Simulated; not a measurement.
A starting guess for SiGe:

```xyz
2
Lattice="2.9743 0.0000 0.0000 0.0000 2.9743 0.0000 0.0000 0.0000 2.9743" Properties=species:S:1:pos:R:3 pbc="T T T"
Ge     0.0000     0.0000     0.0000
Si     1.4872     1.4872     1.4872
```

Question: What pressure does plane-wave PAW r²SCAN find here?

Answer: 30.5 GPa.

Question: Cell and atoms are relaxed under the start's symmetry. What changes?

Answer: The volume grows by 25.7 % and the energy changes by -252 meV/atom; space group Pm-3m. Structure at the end of this first relaxation, on a coarse k-mesh:
```xyz
2
Lattice="3.2097 0.0000 0.0000 0.0000 3.2097 0.0000 0.0000 0.0000 3.2097" Properties=species:S:1:pos:R:3 pbc="T T T"
Ge     0.0000     0.0000     0.0000
Si     1.6048     1.6048     1.6048
```

The cell is a constructed one: a structure type filled with these elements; neither database checked (COD, Materials Project) lists it. Whether it is the stable phase at ambient conditions was not checked. Symmetry was held in the r²SCAN relaxation; whether a distortion lowers the energy is not shown.

Potentials: the later of the program's two PAW sets.
